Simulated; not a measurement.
CaO in space group P6_3/mmc (No. 194; Ca on 2d, O on 2c) at seven volumes, r²SCAN in a plane-wave PAW code, shape and atoms relaxed at each. One row is withheld.

| V (Å³/atom) | P (GPa) | gap on the k-mesh (eV) |
|---|---|---|
| 14.894 | 10.78 | 4.00 |
| 15.385 | 6.60 | 3.87 |
| 15.876 | 3.04 | 3.75 |
| 16.368 | 0.00 | 3.63 |
| 16.859 | -2.60 | 3.52 |
| 17.350 | ? | ? |
| 17.841 | -6.71 | 3.30 |

Problem. Fit the shown pressures and predict the withheld one.

Solution. P = (3/2)B₀(x^(7/2) − x^(5/2))[1 + (3/4)(B′ − 4)(x − 1)] with x = (V₀/V)^(2/3). Least squares on the six rows gives V₀ = 16.367 Å³/atom, B₀ = 93.5 GPa, B′ = 4.25. At V = 17.350, x = 0.9619 and P = -4.82 GPa. The run itself gave -4.82 GPa.

Problem. Do the same for the gap.

Solution. A parabola in y = ln(V/V₀) gives E_g = 3.63 + (-3.9)y + (0)y² eV, coefficients rounded; at y = 0.0583 the unrounded fit gives 3.41 eV. The run gave 3.41 eV.

The first step of the workflow began from a Materials Project structure, measured or hypothetical; the Crystallography Open Database copy checked does not list it. It is not the phase usual at ambient conditions (space group No. 225). The cell was relaxed with r²SCAN under the symmetry of its start; of distortions, only those at the zone centre were tested.

Potentials: the later of the program's two PAW sets.
